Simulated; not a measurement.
Mg2TeS, ordered on the rocksalt lattice (R-3m) with 4 atoms a cell, relaxed with r2SCAN, was run under altered settings. All numbers are computed, without spin polarisation but where a row says otherwise.

```yaml
crystal:
  lattice:
    - [1.97411, 1.13975, 6.46765]
    - [-1.97411, 1.13975, 6.46765]
    - [0.00000, -2.27951, 6.46765]
  atoms:
    - { symbol: S, position: [0.00000, 0.00000, 0.00000] }
    - { symbol: Te, position: [0.50000, 0.50000, 0.50000] }
    - { symbol: Mg, position: [0.25865, 0.25865, 0.25865] }
    - { symbol: Mg, position: [0.74135, 0.74135, 0.74135] }
```

The base run's other keys:
```yaml
kpoints:
  mp_grid: { grid: [4, 4, 4] }
hamiltonian:
  xc: hse06
scf:
  occupations: { method: fixed }
  n_extra_bands: 5
```

It takes 14 iterations with 1731 plane waves at 420 eV and 13 k points, and leaves a mean stress of -0.25 GPa. The gap over this mesh is 1.076 eV. It ran on 4 threads of AMD EPYC 7R13 Processor (Zen 3) (shared host).

Outcomes, with energy and stress as changes against the base:
```csv
setting,outcome,ΔF (meV/atom),Δ mean stress (GPa),gap on the mesh (eV),iterations,wall time
"PBE hybrid, exx coeff 1.5, unscreened",refused,–,–,–,–,0.03 s
"PBE hybrid, exx coeff 0.4, omega 0.1 1/Å",converged,–,-0.9,2.017,20,25 s
basis.ecutwfc: 0,refused,–,–,–,–,0.52 s
```
A dash marks a value that wasn't obtained or can't be compared. Stress is positive in compression. The base took 21 s.

- PBE hybrid, exx coeff 1.5, unscreened. The program doesn't start. Error: invalid value for `hamiltonian.xc.exx.coeff`: must be finite and in (0, 1]; got 1.5
- PBE hybrid, exx coeff 0.4, omega 0.1 1/Å. That is 40 % exact exchange, screened with ω = 0.1 1/Å, against HSE06's 25 % screened at 0.208 1/Å. The mean stress moves by -0.9 GPa and the gap on the mesh by +0.941 eV (to 2.017). Totals of different functionals aren't comparable. The program warns that on this mesh the truncation of the exchange isn't bounded, so part of the change can be an error of the mesh.
- basis.ecutwfc: 0. The input is refused before any iteration. Error: invalid value for `basis.ecutwfc`: must be finite and > 0; got 0 eV

No spin-orbit coupling is included; it can move band edges with weight on the heavy atoms by tenths of an eV.

The stress of a hybrid is loosely converged in these runs.
